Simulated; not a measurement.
Input file for the unnamed code:

Unnamed-code input:
```yaml
crystal:
  lattice:
    - [8.463961802, 0.0, 0.0]
    - [-4.231980901, 7.3300059372, 0.0]
    - [0.0, 0.0, 6.0856626906]
  atoms:
    - { symbol: Zr, position: [0.3333333333, 0.6666666667, 0.5] }
    - { symbol: Zr, position: [0.6666666667, 0.3333333333, 0.5] }
    - { symbol: Zr, position: [0.6666666667, 0.3333333333, 0.0] }
    - { symbol: Zr, position: [0.3333333333, 0.6666666667, 0.0] }
    - { symbol: Zr, position: [0.7493578531, 0.0, 0.25] }
    - { symbol: Zr, position: [0.2506421469, 0.0, 0.75] }
    - { symbol: Zr, position: [0.7493578531, 0.7493578531, 0.75] }
    - { symbol: Zr, position: [0.2506421469, 0.2506421469, 0.25] }
    - { symbol: Zr, position: [0.0, 0.7493578531, 0.25] }
    - { symbol: Zr, position: [0.0, 0.2506421469, 0.75] }
    - { symbol: Sb, position: [0.3978117539, 0.0, 0.25] }
    - { symbol: Sb, position: [0.6021882461, 0.0, 0.75] }
    - { symbol: Sb, position: [0.3978117539, 0.3978117539, 0.75] }
    - { symbol: Sb, position: [0.6021882461, 0.6021882461, 0.25] }
    - { symbol: Sb, position: [0.0, 0.3978117539, 0.25] }
    - { symbol: Sb, position: [0.0, 0.6021882461, 0.75] }
    - { symbol: S, position: [0.0, 0.0, 0.5] }
    - { symbol: S, position: [0.0, 0.0, 0.0] }
kpoints:
  mp_grid: { grid: [6, 6, 7] }
hamiltonian:
  xc: r2scan
  pseudopotentials: { kind: paw }
scf:
  occupations: { method: gaussian, width: 0.05 }
relax:
  f_tol: 0.01
  max_steps: 60
  cell: { stress_tol: 0.008 }
output: { eigenvalues: true }
```

Output (shortened):

```
Relaxation: its limit of steps is 60 (relax.max_steps)
Pseudopotentials: kind: paw
Pseudopotential: Zr, paw, valence charge 12
Pseudopotential: Sb, paw, valence charge 15
Pseudopotential: S, paw, valence charge 6
Functional definition: r2SCAN
Crystal: 18 atoms, lattice volume = 377.560 Å³
Basis set: ecut = 500 eV, 9551 PW (Γ), exchange–correlation on 256×256×180 points (64 copies of the dense FFT grid, shifted against one another)
Bands: 134, of which v1, the nominal top of the filled ones, is band 111 counted from 1 (110 counted from 0)
Symmetry: 24 space group operations
Space group: P63/mcm (ITA 193), of the structure as read, at distance tolerance 7.2e-5 Å
k-points: 28 of 252
PAW frozen core: Zr, regenerated for the run's functional
PAW frozen core: Sb, regenerated for the run's functional
PAW frozen core: S, regenerated for the run's functional
Initial wavefunctions: pseudopotential atomic-orbital guess
Eigensolver: davidson
Functional: x = r2scan, c = r2scan; τ floored in thin density (d = 2e-4 eV/Å³)
all-band conjugate gradients solve this SCF's bands
SCF 1 converged in 8 iterations: F = -82775.886848 eV  dr2 = 3.96e-8
relax step   1: F+E_penalty+E_count = -82775.88684799 eV  Δ(F+E_penalty+E_count) = +0.000e0 eV  max|allowed force component| = 2.808e-2 eV/Å  Δτ_max = 0.0000 Å  P = -0.067 GPa  Ω = 377.560 Å³  (8 SCF iters, dr2 threshold 1.00e-7 eV, accepted)
density extrapolation: transplant  |δρ|_rms = 2.843e-2 e/Å³  SAD shift = 2.368e-2 e/Å³
Crystal: 18 atoms, lattice volume = 377.321 Å³
Initial density: handed on by an earlier stage of this run
Initial wavefunctions: those handed on with the density
SCF 2 converged in 7 iterations: F = -82775.886503 eV  dr2 = 7.29e-9
relax step   2: F+E_penalty+E_count = -82775.88650319 eV  Δ(F+E_penalty+E_count) = +3.448e-4 eV  max|allowed force component| = 6.798e-2 eV/Å  Δτ_max = 0.0092 Å  P = +0.072 GPa  Ω = 377.321 Å³  energy of the carried Pulay correction = +8.645e-5 eV  (7 SCF …
density extrapolation: transplant  |δρ|_rms = 2.841e-2 e/Å³  SAD shift = 1.446e-2 e/Å³
Crystal: 18 atoms, lattice volume = 377.433 Å³
SCF 3 converged in 10 iterations: F = -82775.887757 eV  dr2 = 1.13e-12
relax step   3: F+E_penalty+E_count = -82775.88775680 eV  Δ(F+E_penalty+E_count) = -9.088e-4 eV  max|allowed force component| = 9.946e-4 eV/Å  Δτ_max = 0.0036 Å  P = +0.014 GPa  Ω = 377.433 Å³  energy of the carried Pulay correction = +4.610e-5 eV  (10 SCF iters, accepted)
density extrapolation: transplant  |δρ|_rms = 2.842e-2 e/Å³  SAD shift = 1.216e-3 e/Å³
Crystal: 18 atoms, lattice volume = 377.574 Å³
SCF 4 converged in 6 iterations: F = -82775.887749 eV  dr2 = 8.05e-10
relax step   4: F+E_penalty+E_count = -82775.88774863 eV  Δ(F+E_penalty+E_count) = +8.170e-6 eV  max|allowed force component| = 4.632e-3 eV/Å  Δτ_max = 0.0003 Å  P = -0.017 GPa  Ω = 377.574 Å³  energy of the carried Pulay correction = -5.220e-6 eV  (6 SCF …
density extrapolation: transplant  |δρ|_rms = 2.840e-2 e/Å³  SAD shift = 3.466e-4 e/Å³
Crystal: 18 atoms, lattice volume = 377.513 Å³
SCF 5 converged in 6 iterations: F = -82775.887782 eV  dr2 = 4.40e-10
relax step   5: F+E_penalty+E_count = -82775.88778235 eV  Δ(F+E_penalty+E_count) = -3.372e-5 eV  max|allowed force component| = 3.078e-4 eV/Å  Δτ_max = 0.0003 Å  P = +0.001 GPa  Ω = 377.513 Å³  energy of the carried Pulay correction = +1.702e-5 eV  (6 SCF …
Crystal: 18 atoms, lattice volume = 377.513 Å³
Initial wavefunctions: pseudopotential atomic-orbital guess (no wavefunctions were taken with the density)
SCF 6 converged in 5 iterations: F = -82775.887733 eV  dr2 = 2.51e-12
relax step   6: F+E_penalty+E_count = -82775.88773327 eV  Δ(F+E_penalty+E_count) = +4.908e-5 eV  max|allowed force component| = 3.088e-4 eV/Å  Δτ_max = 0.0000 Å  P = +0.001 GPa  Ω = 377.513 Å³  stress off target by 2.18e-3 GPa  SCF on the basis re-selected at …
SCF converged after 5 iterations
Stability not checked: this state was not tested for a lower state beside it, because too few of the mixer's solves of this state at the end of the SCF gave a …
Free energy (F): -82775.887733 eV
Harris-Foulkes:  -82775.887733 eV  (|F-HF|=2.91e-11)
Internal energy: -82775.877875 eV  (E = F + TS)
E sigma→0 (E₀):  -82775.882804 eV
Entropy (-TS):   -0.009859 eV (-0.548 meV/atom)
Fermi energy:    15.279114 eV
--- Per-component energies (eV) ---
  E_band       = -1557.010221
  E_kinetic    = 4804.615683
  E_local      = -14216.997399  (includes V_loc(G=0)·N_el)
  E_nonlocal   = 3043.867278
  E_hartree    = 5730.815413
  E_xc         = -2518.459616
  E_vxc        = -2934.902321  (∫ρ·V_xc dr)
  E_paw        = -58557.391062  (= ΣΔE_a)
  E_vpaw       = -3889.440814  (= ΣTr[D̂ρ^β])
  E_aug_tail   = 0.000100  (compensation charges beyond the density's cutoff)
  E_vtau       = 174.216384  (kinetic-family band-sum trace: ∫τ·v_τ [+ j·A + Jᵃ·Aᵃ] dr)
  E_ewald      = -21063.497543
  E_core_change = 1.169272  (= ΣΔE_core)
  E_smearing   = -0.009859  (= −TS)
  E_closure    = 0.000000  (closes the sum)
  Σ components = -82775.887733   (vs F -82775.887733, Δ=0.00e0)
--- Forces (eV/Å), atoms counted from 1 ---
  atom   1  Zr     0.00000000     0.00000000     0.00000000
  atom   2  Zr     0.00000000     0.00000000     0.00000000
  atom   3  Zr     0.00000000     0.00000000     0.00000000
  atom   4  Zr     0.00000000     0.00000000     0.00000000
  atom   5  Zr    -0.00002022     0.00000000     0.00000000
  atom   6  Zr     0.00002022     0.00000000     0.00000000
  atom   7  Zr    -0.00001011    -0.00001751     0.00000000
  atom   8  Zr     0.00001011     0.00001751     0.00000000
  atom   9  Zr     0.00001011    -0.00001751     0.00000000
  atom  10  Zr    -0.00001011     0.00001751     0.00000000
  atom  11  Sb    -0.00030875     0.00000000     0.00000000
  atom  12  Sb     0.00030875     0.00000000     0.00000000
  atom  13  Sb    -0.00015438    -0.00026739     0.00000000
  atom  14  Sb     0.00015438     0.00026739     0.00000000
  atom  15  Sb     0.00015438    -0.00026739     0.00000000
  atom  16  Sb    -0.00015438     0.00026739     0.00000000
  atom  17  S      0.00000000     0.00000000     0.00000000
  atom  18  S      0.00000000     0.00000000     0.00000000
  max |Σ_I F_I| component: 1.73e-18 eV/Å
--- Stress (GPa, compression-positive) ---
        0.002178       0.000000       0.000000
        0.000000       0.002178       0.000000
        0.000000       0.000000      -0.000628
  P = ⅓ Tr σ = 0.0012 GPa (0.012 kbar)
  The stress holds the Pulay correction. Without it, at fixed plane waves, as pw.x and ABINIT print it: P = -0.0568 GPa
  The stress includes an estimate of the error left by incomplete SCF convergence (largest component 0.0000 GPa).
--- Band table (eV; the first three rows and the last of 28) ---
  k-point 0: bands = ["-35.9951", "-35.9813", "-35.9813", "-35.9768", "-35.9727", "-35.9727", "-35.5247", "-35.5246", "-35.4321", "-35.4321", "-14.8234", "-14.8234", "-14.8169", "-14.8169", "-14.8140", "-14.8140", "-14.8022", "-14.8017", "-14.7956", …
  k-point 1: bands = ["-35.9942", "-35.9808", "-35.9808", "-35.9777", "-35.9732", "-35.9732", "-35.5201", "-35.5200", "-35.4368", "-35.4368", "-14.8243", "-14.8243", "-14.8167", "-14.8167", "-14.8158", "-14.8158", "-14.8053", "-14.8036", "-14.7936", …
  k-point 2: bands = ["-35.9916", "-35.9802", "-35.9796", "-35.9796", "-35.9743", "-35.9743", "-35.5074", "-35.5074", "-35.4497", "-35.4497", "-14.8256", "-14.8256", "-14.8205", "-14.8205", "-14.8145", "-14.8145", "-14.8091", "-14.8075", "-14.7976", …
  k-point 27: bands = ["-35.9874", "-35.9835", "-35.9782", "-35.9782", "-35.9762", "-35.9762", "-35.4889", "-35.4889", "-35.4684", "-35.4684", "-14.8217", "-14.8217", "-14.8206", "-14.8206", "-14.8198", "-14.8172", "-14.8123", "-14.8063", "-14.7989", …
  band table: 134 of 134 bands, residual norms ≤ 1.0e-3 eV
--- Relaxed structure (5 steps of the walk, 4 accepted, 1 SCFs on fresh bases) ---
  F+E_penalty+E_count = -82775.88773327 eV   max|allowed force component| = 3.088e-4 eV/Å   (the final SCF, on the basis selected at the relaxed cell)
to start a new deck from the relaxed geometry:
  cell:  # Å, volume = 377.5130 Å³
    - [8.455954875809638, 0.0, 0.0]
    - [-4.227977437904819, 7.323071735706034, 0.0]
    - [0.0, 0.0, 6.09643455263105]
  atoms:
    - { symbol: Zr, position: [0.33333333333333326, 0.6666666666666666, 0.49999999999999994] }
    - { symbol: Zr, position: [0.6666666666666667, 0.33333333333333326, 0.49999999999999994] }
    - { symbol: Zr, position: [0.6666666666666667, 0.33333333333333326, 0.0] }
    - { symbol: Zr, position: [0.33333333333333326, 0.6666666666666666, 0.0] }
    - { symbol: Zr, position: [0.7498472599394945, 0.0, 0.24999999999999997] }
    - { symbol: Zr, position: [0.2501527400605054, 0.0, 0.7499999999999999] }
    - { symbol: Zr, position: [0.7498472599394945, 0.7498472599394944, 0.7499999999999999] }
    - { symbol: Zr, position: [0.2501527400605054, 0.2501527400605054, 0.24999999999999997] }
    - { symbol: Zr, position: [-5.551115123125783e-17, 0.7498472599394944, 0.24999999999999997] }
    - { symbol: Zr, position: [0.0, 0.2501527400605054, 0.7499999999999999] }
    - { symbol: Sb, position: [0.3982675371276816, 0.0, 0.24999999999999997] }
    - { symbol: Sb, position: [0.6017324628723184, 0.0, 0.7499999999999999] }
    - { symbol: Sb, position: [0.3982675371276816, 0.3982675371276816, 0.7499999999999999] }
    - { symbol: Sb, position: [0.6017324628723184, 0.6017324628723184, 0.24999999999999997] }
    - { symbol: Sb, position: [0.0, 0.3982675371276816, 0.24999999999999997] }
    - { symbol: Sb, position: [0.0, 0.6017324628723184, 0.7499999999999999] }
    - { symbol: S, position: [0.0, 0.0, 0.49999999999999994] }
    - { symbol: S, position: [0.0, 0.0, 0.0] }
```

Cost: around 25 core-minutes (rough) on shared cores.

Space group P6_3/mcm. The first step of the workflow began from a Materials Project structure, measured or hypothetical; the Crystallography Open Database copy checked does not list it. Its standing as an ambient phase is unchecked. The r²SCAN relaxation kept the symmetry of its start; its stability against distortions is not shown here. The run is not spin-polarised. Scalar-relativistic: spin–orbit coupling is off unless named, which matters more the heavier the elements.

Potentials: the later of the program's two PAW sets.

The unnamed code is a plane-wave DFT program.
